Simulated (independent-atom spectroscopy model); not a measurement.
## Neutron scattering length density of KFeN

Material: KFeN, density 3.121 g/cm³ (from a DFT-relaxed cell). Calculated from tabulated bound coherent scattering lengths (real part) and cross sections, with absorption scaled as 1/v; nuclear scattering only.

Wavelength 6 Å.

* Scattering length density: 3.88 × 10⁻⁶ Å⁻²
* Critical q: 0.0140 Å⁻¹
* Absorption coefficient: 0.378 cm⁻¹
* Incoherent coefficient: 0.0202 cm⁻¹
* N × coherent cross section (no crystal structure): 0.413 cm⁻¹
* 1/e length, absorption and incoherent: 25.1 mm
* X-ray scattering length density at Cu Kα (rₑNΣf₁, Henke): 24.9 × 10⁻⁶ Å⁻²
